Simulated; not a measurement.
Q: Each is relaxed and computed with r²SCAN in a plane-wave PAW code. Which is the only metal?
A. Gd2SO2, P-3m1 (Gd on 2d, O on 2d, S on 1a)
B. KLaGeS4, P2_1 (Pearson symbol mP14)
C. Cs2LiAlF6, P-3m1 (Cs on 2d, Li on 1a, Al on 1b, F on 6i)
D. LaAl2Ge2, P-3m1 (La on 1a, Al on 2d, Ge on 2d)

A: D, LaAl2Ge2, P-3m1 (La on 1a, Al on 2d, Ge on 2d). LaAl2Ge2: metal; KLaGeS4: gap 2.84 eV (indirect); Cs2LiAlF6: gap 8.15 eV; Gd2SO2: gap 2.97 eV (indirect). The 4f shell is in the valence, and the state reached may lie above the lowest one. Spin orders computed, not proven ground states: Gd2SO2, P-3m1 (Gd on 2d, O on 2d, S on 1a) ferromagnetic. Standing as an ambient phase not checked: LaAl2Ge2, P-3m1 (La on 1a, Al on 2d, Ge on 2d); KLaGeS4, P2_1 (Pearson symbol mP14); Cs2LiAlF6, P-3m1 (Cs on 2d, Li on 1a, Al on 1b, F on 6i); Gd2SO2, P-3m1 (Gd on 2d, O on 2d, S on 1a). All cells were relaxed under the symmetry of their starts (and spin orders); stability against distortions was not tested throughout. No Hubbard U is applied. Scalar-relativistic: spin–orbit coupling is off unless named, which matters more the heavier the elements.

Potentials: the later of the program's two PAW sets.
